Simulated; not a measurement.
SrN (zinc blende, F-43m) at seven volumes, PBEsol without spin polarisation (plane waves, PAW), scaled uniformly. One row is withheld.

```json
[
 {"V (Å³/atom)": "20.738", "P (GPa)": "5.85"},
 {"V (Å³/atom)": "21.422", "P (GPa)": "3.59"},
 {"V (Å³/atom)": "22.106", "P (GPa)": "1.66"},
 {"V (Å³/atom)": "22.789", "P (GPa)": "0.00"},
 {"V (Å³/atom)": "23.473", "P (GPa)": "-1.44"},
 {"V (Å³/atom)": "24.157", "P (GPa)": "?"},
 {"V (Å³/atom)": "24.840", "P (GPa)": "-3.74"}
]
```

**Question.** Fit the shown pressures and predict the withheld one.

**Answer.** Third-order Birch–Murnaghan: P = (3/2)B₀(x^(7/2) − x^(5/2))[1 + (3/4)(B′ − 4)(x − 1)] with x = (V₀/V)^(2/3). Least squares on the six rows gives V₀ = 22.787 Å³/atom, B₀ = 51.46 GPa, B′ = 3.97. At V = 24.157, x = 0.9618 and P = -2.68 GPa. The run itself gave -2.67 GPa.

The start of the workflow was typed in or built on a structure type; neither database checked (COD, Materials Project) lists it. Whether it is the stable phase at ambient conditions was not checked. Symmetry was held in the PBEsol relaxation. The cell has an odd number of electrons and a partly empty N 2p shell, so a magnetic state may lie lower; none was tried. C₁₁ came out about 1.4 GPa below C₁₂, which would make the phase mechanically unstable, but so small a difference in a metal can depend on the k-mesh and smearing. Its formation energy is positive at this level.

Potentials: the earlier of the program's two PAW sets. The files were generated under PBE; for other functionals the program regenerates the frozen cores, and for LDA and PBEsol the local potential too.
